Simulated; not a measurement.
A run. Input:

Input:
```yaml
crystal:
  lattice:
    - [3.49422, 0.0, 0.0]
    - [0.0, 6.34645, 0.0]
    - [0.0, 0.0, 50.0]
  periodic: [true, true, false]
  atoms:
    - { symbol: Te, position: [0.0, 0.0723029, 0.3951264] }
    - { symbol: Te, position: [0.5, 0.578857, 0.3834286] }
    - { symbol: Mo, position: [0.0, 0.6806636, 0.4224676] }
    - { symbol: Te, position: [0.5, 0.9276971, 0.4538022] }
    - { symbol: Te, position: [0.0, 0.421143, 0.4655] }
    - { symbol: Mo, position: [0.5, 0.3193364, 0.426461] }
    - { symbol: Te, position: [0.5, 0.0723029, 0.5461978] }
    - { symbol: Te, position: [0.0, 0.578857, 0.5345] }
    - { symbol: Mo, position: [0.5, 0.6806636, 0.573539] }
    - { symbol: Te, position: [0.0, 0.9276971, 0.6048736] }
    - { symbol: Te, position: [0.5, 0.421143, 0.6165714] }
    - { symbol: Mo, position: [0.0, 0.3193364, 0.5775324] }
kpoints:
  mp_grid: { grid: [8, 4, 1] }
basis: { xc_grid: 2 }
hamiltonian:
  xc: pbe
  dispersion: d3bj
  pseudopotentials: { kind: paw }
scf:
  occupations: { method: gaussian, width: 0.05 }
relax:
  f_tol: 0.02
  max_steps: 150
  cell: {}
output:
  eigenvalues: true
```

Output (shortened):

```
Pseudopotential: Te, paw, valence charge 16
Pseudopotential: Mo, paw, valence charge 14
Functional definition: PBE
Crystal: 12 atoms, lattice volume = 1108.795 Å³
Basis set: ecut = 420 eV, 21605 PW (Γ), exchange–correlation on 48×90×720 points (8 copies of the dense FFT grid, shifted against one another)
Bands: 111, of which v1, the nominal top of the filled ones, is band 92 counted from 1 (91 counted from 0)
Symmetry: 4 space group operations
Space group: P2/m (ITA 10), of the structure as read, at distance tolerance 1.0e-4 Å
k-points: 15 of 32
SCF 1 converged in 11 iterations: F = -75671.816695 eV  dr2 = 1.65e-9
relax step   1: F+E_penalty+E_count = -75671.81669492 eV  Δ(F+E_penalty+E_count) = +0.000e0 eV  max|allowed force component| = 1.938e-1 eV/Å  Δτ_max = 0.0000 Å  P = -3.237 N/m  Ω = 1108.795 Å³  fix = [c, alpha, beta]  reactions: c  0.000 N/m; alpha +0.000 …
Crystal: 12 atoms, lattice volume = 1060.052 Å³
Basis set: ecut = 420 eV, 20753 PW (Γ), exchange–correlation on 48×90×720 points (8 copies of the dense FFT grid, shifted against one another)
SCF 2 converged in 8 iterations: F = -75671.818191 eV  dr2 = 2.03e-7
relax step   2: F+E_penalty+E_count = -75671.81819090 eV  Δ(F+E_penalty+E_count) = -1.496e-3 eV  max|allowed force component| = 3.983e-1 eV/Å  Δτ_max = 0.1912 Å  P = +2.070 N/m  Ω = 1060.052 Å³  energy of the carried Pulay correction = +2.653e-3 eV  fix = [c, …
Crystal: 12 atoms, lattice volume = 1080.964 Å³
Basis set: ecut = 420 eV, 21121 PW (Γ), exchange–correlation on 48×90×720 points (8 copies of the dense FFT grid, shifted against one another)
SCF 3 converged in 13 iterations: F = -75671.928166 eV  dr2 = 1.61e-12
relax step   3: F+E_penalty+E_count = -75671.92816618 eV  Δ(F+E_penalty+E_count) = -1.115e-1 eV  max|allowed force component| = 6.708e-2 eV/Å  Δτ_max = 0.0923 Å  P = -0.377 N/m  Ω = 1080.964 Å³  energy of the carried Pulay correction = +1.500e-3 eV  fix = [c, …
Crystal: 12 atoms, lattice volume = 1075.883 Å³
Basis set: ecut = 420 eV, 21017 PW (Γ), exchange–correlation on 48×90×720 points (8 copies of the dense FFT grid, shifted against one another)
SCF 4 converged in 11 iterations: F = -75671.960296 eV  dr2 = 1.26e-10
relax step   4: F+E_penalty+E_count = -75671.96029591 eV  Δ(F+E_penalty+E_count) = -3.213e-2 eV  max|allowed force component| = 4.718e-2 eV/Å  Δτ_max = 0.0967 Å  P = +0.126 N/m  Ω = 1075.883 Å³  energy of the carried Pulay correction = +1.778e-3 eV  fix = [c, …
Crystal: 12 atoms, lattice volume = 1073.461 Å³
Basis set: ecut = 420 eV, 20993 PW (Γ), exchange–correlation on 48×90×720 points (8 copies of the dense FFT grid, shifted against one another)
SCF 5 converged in 9 iterations: F = -75672.014504 eV  dr2 = 2.00e-8
relax step   5: F+E_penalty+E_count = -75672.01450354 eV  Δ(F+E_penalty+E_count) = -5.421e-2 eV  max|allowed force component| = 3.512e-2 eV/Å  Δτ_max = 0.1451 Å  P = +0.314 N/m  Ω = 1073.461 Å³  energy of the carried Pulay correction = +1.911e-3 eV  fix = [c, …
Crystal: 12 atoms, lattice volume = 1071.543 Å³
Basis set: ecut = 420 eV, 20933 PW (Γ), exchange–correlation on 48×90×720 points (8 copies of the dense FFT grid, shifted against one another)
SCF 6 converged in 9 iterations: F = -75672.089493 eV  dr2 = 1.55e-8
relax step   6: F+E_penalty+E_count = -75672.08949314 eV  Δ(F+E_penalty+E_count) = -7.499e-2 eV  max|allowed force component| = 5.467e-2 eV/Å  Δτ_max = 0.1953 Å  P = +0.448 N/m  Ω = 1071.543 Å³  energy of the carried Pulay correction = +2.017e-3 eV  fix = [c, …
Crystal: 12 atoms, lattice volume = 1073.363 Å³
Basis set: ecut = 420 eV, 20957 PW (Γ), exchange–correlation on 48×90×720 points (8 copies of the dense FFT grid, shifted against one another)
SCF 7 converged in 8 iterations: F = -75672.148653 eV  dr2 = 1.34e-7
relax step   7: F+E_penalty+E_count = -75672.14865325 eV  Δ(F+E_penalty+E_count) = -5.916e-2 eV  max|allowed force component| = 6.987e-2 eV/Å  Δτ_max = 0.1946 Å  P = +0.356 N/m  Ω = 1073.363 Å³  energy of the carried Pulay correction = +1.917e-3 eV  fix = [c, …
Crystal: 12 atoms, lattice volume = 1083.094 Å³
Basis set: ecut = 420 eV, 21169 PW (Γ), exchange–correlation on 48×90×720 points (8 copies of the dense FFT grid, shifted against one another)
SCF 8 converged in 10 iterations: F = -75672.172259 eV  dr2 = 1.73e-9
relax step   8: F+E_penalty+E_count = -75672.17225869 eV  Δ(F+E_penalty+E_count) = -2.361e-2 eV  max|allowed force component| = 7.201e-2 eV/Å  Δτ_max = 0.1949 Å  P = -0.192 N/m  Ω = 1083.094 Å³  energy of the carried Pulay correction = +1.384e-3 eV  fix = [c, …
Crystal: 12 atoms, lattice volume = 1083.287 Å³
Basis set: ecut = 420 eV, 21145 PW (Γ), exchange–correlation on 48×90×720 points (8 copies of the dense FFT grid, shifted against one another)
SCF 9 converged in 7 iterations: F = -75672.174322 eV  dr2 = 8.32e-8
relax step   9: F+E_penalty+E_count = -75672.17432241 eV  Δ(F+E_penalty+E_count) = -2.064e-3 eV  max|allowed force component| = 2.171e-2 eV/Å  Δτ_max = 0.0322 Å  P = -0.171 N/m  Ω = 1083.287 Å³  energy of the carried Pulay correction = +1.374e-3 eV  fix = [c, …
Crystal: 12 atoms, lattice volume = 1081.132 Å³
SCF 10 converged in 8 iterations: F = -75672.174980 eV  dr2 = 4.10e-9
relax step  10: F+E_penalty+E_count = -75672.17498045 eV  Δ(F+E_penalty+E_count) = -6.580e-4 eV  max|allowed force component| = 1.818e-2 eV/Å  Δτ_max = 0.0178 Å  P = +0.059 N/m  Ω = 1081.132 Å³  energy of the carried Pulay correction = +1.491e-3 eV  fix = [c, …
Crystal: 12 atoms, lattice volume = 1081.554 Å³
Basis set: ecut = 420 eV, 21129 PW (Γ), exchange–correlation on 48×90×720 points (8 copies of the dense FFT grid, shifted against one another)
SCF 11 converged in 7 iterations: F = -75672.175029 eV  dr2 = 3.86e-9
relax step  11: F+E_penalty+E_count = -75672.17502877 eV  Δ(F+E_penalty+E_count) = -4.832e-5 eV  max|allowed force component| = 7.782e-3 eV/Å  Δτ_max = 0.0041 Å  P = +0.017 N/m  Ω = 1081.554 Å³  energy of the carried Pulay correction = +1.468e-3 eV  fix = [c, …
Crystal: 12 atoms, lattice volume = 1081.554 Å³
SCF 12 converged in 7 iterations: F = -75672.173501 eV  dr2 = 7.81e-12
relax step  12: F+E_penalty+E_count = -75672.17350143 eV  Δ(F+E_penalty+E_count) = +1.527e-3 eV  max|allowed force component| = 7.778e-3 eV/Å  Δτ_max = 0.0000 Å  P = +0.018 N/m  Ω = 1081.554 Å³  fix = [c, alpha, beta]  reactions: c  0.000 N/m; alpha +0.000 …
SCF converged after 7 iterations
Free energy (F): -75672.173501 eV
Harris-Foulkes:  -75672.173501 eV  (|F-HF|=8.00e-10)
Internal energy: -75672.169808 eV  (E = F + TS)
E sigma→0 (E₀):  -75672.171655 eV
Entropy (-TS):   -0.003694 eV (-0.308 meV/atom)
Fermi energy:    -4.473490 eV
--- Per-component energies (eV) ---
  E_band       = -5445.518092
  E_kinetic    = 3217.924671
  E_local      = -1168716.943126  (includes V_loc(G=0)·N_el)
  E_nonlocal   = -1906.777629
  E_hartree    = 583666.945579
  E_xc         = -1731.580157
  E_vxc        = -1753.785859  (∫ρ·V_xc dr)
  E_paw        = -50107.114550  (= ΣΔE_a)
  E_vpaw       = -3619.825383  (= ΣTr[D̂ρ^β])
  E_aug_tail   = -0.001324  (compensation charges beyond the density's cutoff)
  E_ewald      = 559910.974521
  E_disp       = -5.597793  (pairwise vdW)
  E_smearing   = -0.003694  (= −TS)
  E_closure    =  0.000000  (closes the sum)
  Σ components = -75672.173501   (vs F -75672.173501, Δ=0.00e0)
--- Forces (eV/Å), atoms counted from 1 ---
  atom   1  Te     0.00000000    -0.00169466    -0.00056782
  atom   2  Te     0.00000000    -0.00013849    -0.00012604
  atom   3  Mo     0.00000000    -0.00558158    -0.00777758
  atom   4  Te     0.00000000     0.00428053     0.00745289
  atom   5  Te     0.00000000    -0.00093683    -0.00102989
  atom   6  Mo     0.00000000     0.00266248     0.00078634
  atom   7  Te     0.00000000    -0.00428053    -0.00745289
  atom   8  Te     0.00000000     0.00093683     0.00102989
  atom   9  Mo     0.00000000    -0.00266248    -0.00078634
  atom  10  Te     0.00000000     0.00169466     0.00056782
  atom  11  Te     0.00000000     0.00013849     0.00012604
  atom  12  Mo     0.00000000     0.00558158     0.00777758
  max |Σ_I F_I| component: 8.67e-19 eV/Å
--- 2D stress c σ (N/m, compression-positive) ---
        0.040619       0.000000       0.000000
        0.000000      -0.004355       0.000000
        0.000000       0.000000       0.000000
  P = ½ c Tr σ = 0.0181 N/m
--- Band table (eV; the first three rows and the last of 15) ---
  k-point 0: bands = ["-65.5211", "-65.5211", "-65.4567", "-65.4567", "-41.5013", "-41.5006", "-41.4849", "-41.4848", "-41.4843", "-41.4834", "-41.4670", "-41.4670", "-41.4552", "-41.4552", "-41.4348", "-41.4325", "-41.4325", "-41.4317", "-41.4185", …
  k-point 1: bands = ["-65.5210", "-65.5210", "-65.4567", "-65.4567", "-41.5012", "-41.5006", "-41.4848", "-41.4847", "-41.4842", "-41.4834", "-41.4669", "-41.4669", "-41.4552", "-41.4551", "-41.4348", "-41.4325", "-41.4325", "-41.4319", "-41.4186", …
  k-point 2: bands = ["-65.5209", "-65.5209", "-65.4568", "-65.4568", "-41.5011", "-41.5006", "-41.4848", "-41.4847", "-41.4841", "-41.4833", "-41.4668", "-41.4668", "-41.4551", "-41.4550", "-41.4348", "-41.4325", "-41.4325", "-41.4321", "-41.4186", …
  k-point 14: bands = ["-65.4854", "-65.4854", "-65.4789", "-65.4789", "-41.4983", "-41.4974", "-41.4817", "-41.4817", "-41.4702", "-41.4698", "-41.4666", "-41.4665", "-41.4557", "-41.4557", "-41.4465", "-41.4461", "-41.4308", "-41.4279", "-41.4187", …
  ° read free of the cell's end (the report's vacuum.weakly_bound_levels)
--- Relaxed structure (11 steps of the walk, 10 accepted, 1 SCFs on fresh bases) ---
  F+E_penalty+E_count = -75672.17350143 eV   max|allowed force component| = 7.778e-3 eV/Å   (the final SCF, on the basis selected at the relaxed cell)
  cell:  # Å, volume = 1081.5544 Å³
    - [3.4262558824946865, 0.0, 6.624485742593495e-97]
    - [0.0, 6.313331000894365, -2.0753942352442675e-81]
    - [9.479205291300342e-96, -1.6350827905713176e-80, 50.0]
  atoms:
    - { symbol: Te, position: [-1.1116071359569422e-96, -0.05637740188259641, 0.4017900627271972] }
    - { symbol: Te, position: [0.5, 0.4534608064151584, 0.39016702190806407] }
    - { symbol: Mo, position: [-1.1889977141043989e-96, 0.5561275489849782, 0.429762863766831] }
    - { symbol: Te, position: [0.5, 0.8048723840169842, 0.4606948067639403] }
    - { symbol: Te, position: [-1.30811398323819e-96, 0.2930326885013662, 0.47281740318006976] }
    - { symbol: Mo, position: [0.5, 0.19274432372182698, 0.4332454279661808] }
    - { symbol: Te, position: [0.5, 0.1951276159830157, 0.5393051932360595] }
    - { symbol: Te, position: [-1.4585227235329485e-96, 0.7069673114986337, 0.5271825968199301] }
    - { symbol: Mo, position: [0.5, 0.807255676278173, 0.5667545720338191] }
    - { symbol: Te, position: [-1.6550295708141964e-96, 1.0563774018825964, 0.5982099372728027] }
    - { symbol: Te, position: [0.5, 0.5465391935848415, 0.6098329780919358] }
    - { symbol: Mo, position: [-1.5776389926667395e-96, 0.44387245101502165, 0.5702371362331687] }
```

Cost: around 40 core-minutes (rough) on shared cores.

The layer was typed in or built on a layer type; whether it exists free-standing was not checked. The PBE+D3(BJ) relaxation kept the symmetry of its start; whether a distortion lowers the energy is not shown. The run is not spin-polarised. Scalar-relativistic: spin–orbit coupling is off unless named, which matters more the heavier the elements.

Potentials: the later of the program's two PAW sets.

The program is a plane-wave DFT code.
